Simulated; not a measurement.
Input:

Input:
```yaml
crystal:
  lattice:
    - [7.0211038313, 0.0, 0.0]
    - [0.0, 7.0211038313, 0.0]
    - [0.0, 0.0, 7.2990913132]
  atoms:
    - { symbol: In, position: [0.1551602768, 0.1551602768, 0.2634873835] }
    - { symbol: In, position: [0.8448397232, 0.8448397232, 0.7365126165] }
    - { symbol: In, position: [0.3448397232, 0.6551602768, 0.7634873835] }
    - { symbol: In, position: [0.6551602768, 0.3448397232, 0.2365126165] }
    - { symbol: In, position: [0.8448397232, 0.8448397232, 0.2634873835] }
    - { symbol: In, position: [0.1551602768, 0.1551602768, 0.7365126165] }
    - { symbol: In, position: [0.6551602768, 0.3448397232, 0.7634873835] }
    - { symbol: In, position: [0.3448397232, 0.6551602768, 0.2365126165] }
    - { symbol: In, position: [0.5, 0.0, 0.0] }
    - { symbol: In, position: [0.5, 0.0, 0.5] }
    - { symbol: In, position: [0.0, 0.5, 0.5] }
    - { symbol: In, position: [0.0, 0.5, 0.0] }
    - { symbol: Ru, position: [0.6559451282, 0.6559451282, 0.0] }
    - { symbol: Ru, position: [0.3440548717, 0.3440548717, 0.0] }
    - { symbol: Ru, position: [0.8440548718, 0.1559451283, 0.5] }
    - { symbol: Ru, position: [0.1559451283, 0.8440548718, 0.5] }
kpoints:
  mp_grid: { grid: [4, 4, 4] }
hamiltonian:
  xc: r2scan
  pseudopotentials: { kind: paw }
scf:
  occupations: { method: gaussian, width: 0.01 }
relax:
  f_tol: 0.002
  max_steps: 60
  cell: { stress_tol: 0.008 }
output: { eigenvalues: true }
```

Output (shortened):

```
Pseudopotential: In, paw, valence charge 13
Pseudopotential: Ru, paw, valence charge 16
Functional definition: r2SCAN
Crystal: 16 atoms, lattice volume = 359.815 Å³
Basis set: ecut = 500 eV, 9159 PW (Γ), exchange–correlation on 216×216×216 points (64 copies of the dense FFT grid, shifted against one another)
Bands: 132, of which v1, the nominal top of the filled ones, is band 110 counted from 1 (109 counted from 0)
Symmetry: 16 space group operations
Space group: P42/mnm (ITA 136), of the structure as read, at distance tolerance 7.1e-5 Å
k-points: 18 of 64
SCF 1 converged in 8 iterations: F = -90908.533527 eV  dr2 = 8.57e-8
relax step   1: F+E_penalty+E_count = -90908.53352727 eV  Δ(F+E_penalty+E_count) = +0.000e0 eV  max|allowed force component| = 4.319e-3 eV/Å  Δτ_max = 0.0000 Å  P = +0.008 GPa  Ω = 359.815 Å³  (8 SCF iters, dr2 threshold 1.00e-7 eV, accepted)
Crystal: 16 atoms, lattice volume = 359.965 Å³
SCF 2 converged in 8 iterations: F = -90908.533210 eV  dr2 = 6.42e-10
relax step   2: F+E_penalty+E_count = -90908.53320962 eV  Δ(F+E_penalty+E_count) = +3.176e-4 eV  max|allowed force component| = 1.634e-2 eV/Å  Δτ_max = 0.0040 Å  P = -0.011 GPa  Ω = 359.965 Å³  energy of the carried Pulay correction = -3.224e-5 eV  (8 SCF …
Crystal: 16 atoms, lattice volume = 359.864 Å³
SCF 3 converged in 10 iterations: F = -90908.533547 eV  dr2 = 2.17e-12
relax step   3: F+E_penalty+E_count = -90908.53354669 eV  Δ(F+E_penalty+E_count) = -1.942e-5 eV  max|allowed force component| = 3.604e-4 eV/Å  Δτ_max = 0.0009 Å  P = -0.001 GPa  Ω = 359.864 Å³  energy of the carried Pulay correction = -1.053e-5 eV  (10 SCF iters, accepted)
Crystal: 16 atoms, lattice volume = 359.864 Å³
SCF 4 converged in 4 iterations: F = -90908.533552 eV  dr2 = 1.20e-12
relax step   4: F+E_penalty+E_count = -90908.53355199 eV  Δ(F+E_penalty+E_count) = -5.298e-6 eV  max|allowed force component| = 3.602e-4 eV/Å  Δτ_max = 0.0000 Å  P = -0.001 GPa  Ω = 359.864 Å³  stress off target by 2.94e-3 GPa  SCF on the basis re-selected at …
SCF converged after 4 iterations
Stability not checked: this state was not tested for a lower state beside it, because too few of the mixer's solves of this state at the end of the SCF gave a …
Free energy (F): -90908.533552 eV
Harris-Foulkes:  -90908.533552 eV  (|F-HF|=1.46e-11)
Internal energy: -90908.533552 eV  (E = F + TS)
E sigma→0 (E₀):  -90908.533552 eV
Fermi energy:    12.249903 eV
--- Per-component energies (eV) ---
  E_band       = -972.768274
  E_kinetic    = 4980.951315
  E_local      = -21702.501844  (includes V_loc(G=0)·N_el)
  E_nonlocal   = 5784.617159
  E_hartree    = 8405.838480
  E_xc         = -3154.821292
  E_vxc        = -2358.605234  (∫ρ·V_xc dr)
  E_paw        = -64121.099822  (= ΣΔE_a)
  E_vpaw       = -4654.860213  (= ΣTr[D̂ρ^β])
  E_aug_tail   = 0.000435  (compensation charges beyond the density's cutoff)
  E_vtau       = 165.953238  (kinetic-family band-sum trace: ∫τ·v_τ [+ j·A + Jᵃ·Aᵃ] dr)
  E_ewald      = -21111.860712
  E_core_change = 10.342728  (= ΣΔE_core)
  E_smearing   =  0.000000  (= −TS)
  E_closure    = 0.000000  (closes the sum)
  Σ components = -90908.533552   (vs F -90908.533552, Δ=0.00e0)
--- Forces (eV/Å), atoms counted from 1 ---
  atom   1  In    -0.00008331    -0.00008331     0.00014432
  atom   2  In     0.00008331     0.00008331    -0.00014432
  atom   3  In     0.00008331    -0.00008331     0.00014432
  atom   4  In    -0.00008331     0.00008331    -0.00014432
  atom   5  In     0.00008331     0.00008331     0.00014432
  atom   6  In    -0.00008331    -0.00008331    -0.00014432
  atom   7  In    -0.00008331     0.00008331     0.00014432
  atom   8  In     0.00008331    -0.00008331    -0.00014432
  atom   9  In     0.00000000     0.00000000     0.00000000
  atom  10  In     0.00000000     0.00000000     0.00000000
  atom  11  In     0.00000000     0.00000000     0.00000000
  atom  12  In     0.00000000     0.00000000     0.00000000
  atom  13  Ru    -0.00036015    -0.00036015     0.00000000
  atom  14  Ru     0.00036015     0.00036015     0.00000000
  atom  15  Ru     0.00036015    -0.00036015     0.00000000
  atom  16  Ru    -0.00036015     0.00036015     0.00000000
  max |Σ_I F_I| component: 1.26e-17 eV/Å
--- Stress (GPa, compression-positive) ---
       -0.000689       0.000000       0.000000
        0.000000      -0.000689       0.000000
        0.000000       0.000000      -0.002941
  P = ⅓ Tr σ = -0.0014 GPa (-0.014 kbar)
--- Band table (eV; the first three rows and the last of 18) ---
  k-point 0: bands = ["-61.9693", "-61.9691", "-61.9639", "-61.9639", "-31.2682", "-31.2682", "-31.2642", "-31.2639", "-31.2559", "-31.2532", "-31.2323", "-31.2297", "-31.2236", "-31.2236", "-31.1804", "-31.1804", "-3.0982", "-3.0982", "-3.0936", "-3.0717", …
  k-point 1: bands = ["-61.9693", "-61.9691", "-61.9639", "-61.9639", "-31.2682", "-31.2682", "-31.2642", "-31.2639", "-31.2555", "-31.2536", "-31.2319", "-31.2301", "-31.2236", "-31.2236", "-31.1804", "-31.1804", "-3.0876", "-3.0876", "-3.0658", "-3.0512", …
  k-point 2: bands = ["-61.9692", "-61.9692", "-61.9639", "-61.9639", "-31.2682", "-31.2682", "-31.2640", "-31.2640", "-31.2545", "-31.2545", "-31.2310", "-31.2310", "-31.2235", "-31.2235", "-31.1804", "-31.1804", "-3.0746", "-3.0746", "-3.0102", "-3.0102", …
  k-point 17: bands = ["-61.9691", "-61.9691", "-61.9640", "-61.9640", "-31.2715", "-31.2715", "-31.2608", "-31.2608", "-31.2541", "-31.2541", "-31.2310", "-31.2310", "-31.2235", "-31.2235", "-31.1809", "-31.1809", "-3.0606", "-3.0606", "-3.0249", "-3.0249", …
--- Relaxed structure (3 steps of the walk, 2 accepted, 1 SCFs on fresh bases) ---
  F+E_penalty+E_count = -90908.53355199 eV   max|allowed force component| = 3.602e-4 eV/Å   (the final SCF, on the basis selected at the relaxed cell)
  cell:  # Å, volume = 359.8642 Å³
    - [7.0219989004273184, 0.0, 0.0]
    - [0.0, 7.0219989004273184, 0.0]
    - [0.0, 0.0, 7.298222187654535]
  atoms:
    - { symbol: In, position: [0.15519663890644755, 0.15519663890644755, 0.2635987492894665] }
    - { symbol: In, position: [0.8448033610935523, 0.8448033610935523, 0.7364012507105334] }
    - { symbol: In, position: [0.3448033610935524, 0.6551966389064476, 0.7635987492894665] }
    - { symbol: In, position: [0.6551966389064476, 0.3448033610935524, 0.23640125071053344] }
    - { symbol: In, position: [0.8448033610935523, 0.8448033610935523, 0.2635987492894665] }
    - { symbol: In, position: [0.15519663890644755, 0.15519663890644755, 0.7364012507105334] }
    - { symbol: In, position: [0.6551966389064476, 0.3448033610935524, 0.7635987492894665] }
    - { symbol: In, position: [0.3448033610935524, 0.6551966389064476, 0.23640125071053344] }
    - { symbol: In, position: [0.49999999999999994, 0.0, 0.0] }
    - { symbol: In, position: [0.49999999999999994, 0.0, 0.49999999999999994] }
    - { symbol: In, position: [0.0, 0.49999999999999994, 0.49999999999999994] }
    - { symbol: In, position: [0.0, 0.49999999999999994, 0.0] }
    - { symbol: Ru, position: [0.6559940141142662, 0.6559940141142662, 0.0] }
    - { symbol: Ru, position: [0.3440059858857338, 0.3440059858857338, 0.0] }
    - { symbol: Ru, position: [0.8440059858857338, 0.1559940141142662, 0.49999999999999994] }
    - { symbol: Ru, position: [0.1559940141142662, 0.8440059858857338, 0.49999999999999994] }
```

Cost: roughly 7 core-minutes on shared cores.

Space group P4_2/mnm. The first step of the workflow began from a Materials Project structure, measured or hypothetical; the Crystallography Open Database copy checked does not list it. Its standing as an ambient phase is unchecked. The r²SCAN relaxation kept the symmetry of its start; whether a distortion lowers the energy is not shown. No spin polarisation was allowed. Spin–orbit coupling is left out wherever it is not named.

Potentials: the later of the program's two PAW sets.

The program is a plane-wave DFT code.
